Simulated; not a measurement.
# Property card for LaBi

LaBi:
Space group Fm-3m (No. 225); a = 6.661 Å, b = 6.661 Å, c = 6.661 Å, α = 90.00°, β = 90.00°, γ = 90.00°

```
atom  site  symmetry       x       y       z
----  ----  --------  ------  ------  ------
La      4b      m-3m  0.5000  0.5000  0.5000
Bi      4a      m-3m  0.0000  0.0000  0.0000
```
(The calculation used a cell of 2 atoms; values per cell refer to that cell.)

Space group Fm-3m (No. 225), rock salt; conventional cell a = 6.6606 Å, b = 6.6606 Å, c = 6.6606 Å, α = 90.00°, β = 90.00°, γ = 90.00°.

Method: the unnamed program at the PBE level (PAW). The cell and atoms are relaxed at this level. Other levels are named where they apply.

### Cell and energy

| Quantity | Result |
|---|---|
| Volume per atom | 36.94 Å³ |
| Density | 7.82 g/cm³ |
| Formation energy from the elements (no fitted shifts) | -1065 meV/atom |

### Electronic structure

| Item | Result |
|---|---|
| Electronic character | metallic (no gap) |
| Density of states at the Fermi level | 0.10 states/eV per atom (mean over ±0.08 eV) |

The workflow started from a Materials Project entry (that database holds measured and hypothetical structures alike); the Crystallography Open Database files this formula in space group No. 225, but the cells were not matched. Its standing as an ambient phase is unchecked. The cell was relaxed with PBE under the symmetry of its start; whether a distortion lowers the energy is not shown. The references are the lowest solids computed at this level, not always the standard phases. Scalar-relativistic: spin–orbit coupling is off unless named, which matters more the heavier the elements.

Potentials: the later of the program's two PAW sets.
